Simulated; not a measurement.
# ²⁰⁹Bi nuclear quadrupole resonance in Bi2Se3

Cell: a structure deposited in the COD whose atoms were relaxed with PBE, the cell held.

```
CELL_PARAMETERS angstrom
1.96496 1.13447 9.14266
-1.96496 1.13447 9.14266
0.00000 -2.26894 9.14266
ATOMIC_POSITIONS crystal
Bi 0.59732 0.59732 0.59732
Bi 0.40268 0.40268 0.40268
Se 0.79544 0.79544 0.79544
Se 0.20456 0.20456 0.20456
Se 0.00000 0.00000 0.00000
```

Sites (sets of like atoms) are named by element and the number of their first atom in this list.

Computed with an electronic-structure code: DFT, PBE, plane waves and PAW, scalar-relativistic, 420 eV cutoff, Γ-centred 14×14×14 k-points, Fermi–Dirac smearing 0.05 eV.

²⁰⁹Bi: I = 9/2, Q = -516.0 mb (year-2017 value). Static lattice, zero field.

(1) At which frequencies do the ²⁰⁹Bi NQR lines lie?

Results:

(1) For I = 9/2 and η = 0 the lines are |C_Q|/24 times 1, 2, 3 and 4; η shifts the lowest up most.

```csv
site,atoms,V_zz (10²¹ V/m²),C_Q (MHz),η,line frequencies (MHz)
Bi,"1, 2",2.53,-31.6,0.00,"1.32, 2.64, 3.95, 5.27"
```

An axis of threefold or higher order runs through Bi, so V_zz lies along it and η is zero.

At this cell the PBE pressure is 12 GPa, so with PBE the cell would grow if it were relaxed. The entry's cell may itself be off. With no gap above 0.1 eV, as in a metal, the gradients can converge slowly in k. Spin–orbit coupling is left out, which by the program's warning shifts gradients at and beside heavy atoms such as Bi by some per cent, and by up to a factor of two. Newer work puts Q(²⁰⁹Bi) near −420 mb, which would lower these couplings by about a fifth. Semilocal functionals make gaps too small and can close them, so the real compound need not be a metal.

Run time: the run behind this (5 atoms in its input) needed 3.6 min of wall time on one thread of Intel Xeon 6975P-C (Granite Rapids), with a peak memory of 1.5 GiB. Launch command: `dft run input.yaml --threads 1 --pin off --max-ram 3072MiB --backend cpu --events-out ev --progress --plain --runs-dir out`. The host was shared, so the time is rough. The program was a development build.
